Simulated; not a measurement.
# From formation energies to a reaction energy: Ga3Pt2

Theory: DFT PBE, scalar-relativistic, plane waves, PAW. All cells share a 420 eV cutoff and Γ-centred k meshes spaced at most about 0.3 Å⁻¹ (about 0.25 or finer for metals, 2π included). No spin polarisation.

Formation energies are uncorrected and refer to the elements' standard structures at the same level.

Temperature and zero-point effects are left out. These runs have no spin–orbit coupling, which can matter for Pt.

A trial structure of Ga3Pt2 (reached from: random cell; relaxed: space group P4mm (No. 99), a = 3.933 Å, c = 6.471 Å) has a formation energy of -0.250 eV/atom. At its composition the lowest mixture among the elements and 8 reference phases computed alike (others may be missing) consists of these:

| phase | source | ΔE_f (eV/atom) |
| --- | --- | --- |
| Ga2Pt (Fm-3m) | COD | -0.573 |
| GaPt (P2_13) | Materials Project | -0.622 |

Q: Write the balanced decomposition and find its energy per atom, per formula unit and per mole of formula units.

A: Balancing Ga and Pt gives Ga3Pt2 → Ga2Pt + GaPt. The left side holds 5 atoms, and the products take 3/5 (Ga2Pt) and 2/5 (GaPt) of them. The mixture therefore lies at 3/5 × (-0.573) + 2/5 × (-0.622) = -0.593 eV/atom. The reaction energy is -0.593 − (-0.250) = -0.343 eV/atom. Times 5 atoms that is -1.715 eV per Ga3Pt2, and times 96.485 it is -165 kJ per mole of Ga3Pt2. Decomposition is downhill, so the trial structure is unstable against this mixture.
